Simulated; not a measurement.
# Si2Os3Ru and its competing phases

Computed with DFT PBE, scalar-relativistic, plane waves, PAW. All cells share a 420 eV cutoff and Γ-centred k meshes spaced at most about 0.3 Å⁻¹ (about 0.25 or finer for metals, 2π included). No spin polarisation.

Energies over the elements count from the elements' standard structures at the same level, with no fitted energy shifts.

Temperature and zero-point effects are left out. Spin–orbit coupling, which can matter for Os, is left out.

The competitors are the elements and 10 reference phases of this chemical system (from databases or known types, among them OsRu, OsRu3, Si2Os, Si2Ru, Si3Os2, Si3Ru2, Si3Ru5, SiOs), relaxed at the same level; other known phases may be missing.

The candidate was reached from: close-packed layers stacked ABABCB.

```
Si Ru Os
1.0
     2.82574    0.00000    0.00000
    -1.41287    2.44716    0.00000
     0.00000    0.00000   11.89335
Si Ru Os
2 1 3
Direct
  0.66667 0.33333 0.84282
  0.66667 0.33333 0.15718
  0.00000 0.00000 0.00000
  0.00000 0.00000 0.31780
  0.33333 0.66667 0.50000
  0.00000 0.00000 0.68220
```

**Question.** Into what would it decompose?

**Answer.** Its formation energy is -0.116 eV/atom. The lowest competing mixture at this composition is this:

```
 phase      space group             source  share of atoms  ΔE_f (eV/atom)
    Os                -            element          0.3889           0.000
Si3Os2    Pbcn (No. 60)  Materials Project          0.2778          -0.436
  SiRu  P2_13 (No. 198)  Materials Project          0.3333          -0.633
```

The mixture lies at -0.332 eV/atom, and the candidate lies 0.22 eV/atom above it. The candidate matches no cell in the subsets of the Crystallography Open Database and the Materials Project at hand. A phase this far over the hull is unlikely to be made.
